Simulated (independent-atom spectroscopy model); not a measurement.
**X-ray reflectivity of InP / GaN**

Calculated: specular X-ray reflectivity by Parratt recursion with Névot-Croce roughness and Henke factors; no beam divergence or background; θ is the grazing angle of incidence, not 2θ. Photon energy 6930.3 eV; layers from the top.

```csv
layer,density (g/cm³),thickness (nm),roughness of its top (nm)
InP,4.71,3.24,0.23
GaN,6.15,substrate,0.76
```

(θ (°), log₁₀ R): (0.100, -0.02), (0.150, -0.03), (0.200, -0.04), (0.250, -0.06), (0.300, -0.08), (0.350, -0.11), (0.400, -0.47), (0.450, -1.16), (0.500, -1.58), (0.550, -1.91), (0.600, -2.19), (0.650, -2.43), (0.700, -2.63), (0.750, -2.78), (0.800, -2.90), (0.850, -2.99), (0.900, -3.05), (0.950, -3.11), (1.000, -3.15), (1.050, -3.20), (1.100, -3.24), (1.150, -3.29), (1.200, -3.34), (1.250, -3.39), (1.300, -3.45), (1.350, -3.51), (1.400, -3.57), (1.450, -3.63), (1.500, -3.70), (1.550, -3.77), (1.600, -3.84), (1.650, -3.91), (1.700, -3.98), (1.750, -4.06), (1.800, -4.13), (1.850, -4.20), (1.900, -4.27), (1.950, -4.34), (2.000, -4.40), (2.050, -4.46)

The reflectivity stays below one half from 0.4° on. Away from its ends the grid shows no minima deeper than 0.02 in log₁₀ R, and log₁₀ R is -4.5 at 2.05°.
